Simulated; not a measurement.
# Al3Cu: balancing the decomposition

Method: DFT PBE, scalar-relativistic, plane waves, PAW. Settings: cutoff 420 eV, Γ-centred meshes spaced at most about 0.3 Å⁻¹, and about 0.25 Å⁻¹ or finer for metals (2π included), Gaussian smearing. No spin polarisation.

Formation energies are uncorrected and refer to the elements' standard structures at the same level.

Temperature and zero-point effects are left out.

A trial structure of Al3Cu (reached from: Al and Cu ordered on fcc sites; relaxed: space group Cmmm (No. 65), a = 5.490 Å, b = 7.793 Å, c = 2.827 Å) has a formation energy of -0.046 eV/atom. At its composition the lowest mixture among the elements and 6 reference phases computed alike (others may be missing) consists of these:

| phase | source | ΔE_f (eV/atom) |
| --- | --- | --- |
| Al (solid) | element | 0.000 |
| Al2Cu (Fm-3m) | Materials Project | -0.185 |

Q: Write the balanced decomposition and find its energy per atom, per formula unit and per mole of formula units.

A: Balancing Al and Cu gives Al3Cu → Al + Al2Cu. The left side holds 4 atoms, and the products take 1/4 (Al) and 3/4 (Al2Cu) of them. The mixture therefore lies at 1/4 × (0.000) + 3/4 × (-0.185) = -0.139 eV/atom. The reaction energy is -0.139 − (-0.046) = -0.093 eV/atom. Times 4 atoms that is -0.372 eV per Al3Cu, and times 96.485 it is -36 kJ per mole of Al3Cu. Decomposition is downhill, so the trial structure is unstable against this mixture.
